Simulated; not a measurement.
What DFT gives for ScCuO₂

```xyz
8
Lattice="3.2206 0.0000 0.0000 -1.6103 2.7891 0.0000 0.0000 0.0000 11.3549" Properties=species:S:1:pos:R:3 pbc="T T T"
Cu   -0.0002    1.8595    2.8387
Cu    1.6101    0.9296    8.5162
Sc    0.0000    0.0000    0.0000
Sc    0.0000    0.0000    5.6775
O    -0.0002    1.8595    1.0213
O     1.6101    0.9296    6.6987
O    -0.0002    1.8595    4.6562
O     1.6103    0.9299   10.3337
```

Level: PBE, no spin polarisation; 420 eV; 9×9×3 Γ-centred mesh; methfessel-paxton occupations (width 0.247 eV); the program, fixed geometry.

Stress: The pressure is 3.0 GPa (compression positive), so with the atoms held at these fractions the cell would first expand. The principal stresses 2.3, 2.3, 4.6 GPa differ, so its shape would change too.
Charges: Bader charges in e: Sc +2.03, Cu +0.55, O -1.29. In the mean Sc gives up most and O takes most.
Electronic structure: The gap is 2.34 eV, direct at the points sampled.
Band edges: Within 0.7 eV of the edges, the states project mainly on Cu d (75 %) and O p (17 %) below the gap and on Sc d (54 %) and Cu s (13 %) above it.

Origin: a database entry at a rescaled volume. 

Run time: the run behind this (8 atoms in its input) took 67 s on one thread (processor not recorded). The program was a development build.
